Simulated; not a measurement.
Consider the following.

SiO2:
```xyz
12
Lattice="4.0814 0.0000 0.0000 0.0000 5.0406 0.0000 0.0000 0.0000 4.4956" Properties=species:S:1:pos:R:3 pbc="T T T"
Si     2.0407     1.7538     3.3717
Si     2.0407     3.2868     1.1239
Si     0.0000     0.7665     1.1239
Si     0.0000     4.2740     3.3717
O      1.0954     3.1108     2.6082
O      2.9860     1.9297     1.8875
O      0.9453     4.4500     0.3604
O      3.1362     0.5905     4.1353
O      3.1362     4.4500     1.8875
O      0.9453     0.5905     2.6082
O      2.9860     3.1108     4.1353
O      1.0954     1.9297     0.3604
```

This is the PBEsol-relaxed structure. Tensor components refer to the Cartesian frame of this cell.

Task: All from PBEsol in a plane-wave PAW code, unless another level is named. Predict the Debye temperature from the elastic constants.

Result: 1190 K.

Task: Next, the elastic constants (relaxed ions, GPa)?

Result: C11 = 535, C22 = 587, C33 = 657, C12 = 177, C13 = 168, C23 = 165, C44 = 205, C55 = 229, C66 = 252.

Space group Pbcn. The workflow started from a Materials Project entry (that database holds measured and hypothetical structures alike); the Crystallography Open Database copy checked does not list it. It is not the phase usual at ambient conditions (space group No. 92, 152, 154). The cell was relaxed with PBEsol under the symmetry of its start; its stability against distortions is not shown here.

Potentials: the earlier of the program's two PAW sets. The files were generated under PBE; for other functionals the program regenerates the frozen cores, and for LDA and PBEsol the local potential too.
